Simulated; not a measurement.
## RbBiF6: reading a single point

```xyz
8
Lattice="3.8977 2.2503 2.7112 -3.8977 2.2503 2.7112 0.0000 -4.5007 2.7112" Properties=species:S:1:pos:R:3 pbc="T T T"
Rb    0.0000    0.0000    4.0668
F    -0.2845    2.9232    4.3596
F    -2.3893   -1.7080    4.3596
F     2.6738   -1.2152    4.3596
F     0.2845   -2.9232    3.7740
F     2.3893    1.7080    3.7740
F    -2.6738    1.2152    3.7740
Bi    0.0000    0.0000    0.0000
```

Single point with LDA, no spin polarisation. Cutoff 420 eV, PAW datasets, 5×5×5 Γ-centred k mesh, fermi-dirac filling (width 0.1 eV).

- Stress: The pressure is 6.7 GPa (compression positive), so with the atoms held at these fractions the cell would first expand; the forces are large, so a full relaxation may end otherwise. The principal stresses 5.9, 5.9, 8.2 GPa differ, so its shape would change too.
- Charges: Bader charges in e: Rb +0.94, Bi +2.97, F -0.65. In the mean Bi gives up most and F takes most.
- Forces: The largest is on F3 (and as large on other atoms): 2.07 eV/Å, components (1.44, 0.52, -1.39). It makes 171° with the line to a nearest neighbour, Bi8 at 1.92 Å, pointing away from it.
- Electronic structure: The gap is 4.21 eV, direct at the points sampled.
- Band edges: Within 0.7 eV of the edges, the states project mainly on F p (98 %) below the gap and on F p (50 %) and Bi s (40 %) above it.

Origin: a known structure type with other elements, at an estimated volume, so it need not be a known compound. 

Cost: the run behind this (8 atoms in its input) took 67 s (wall time) on one thread (processor not recorded). The program was a development build.
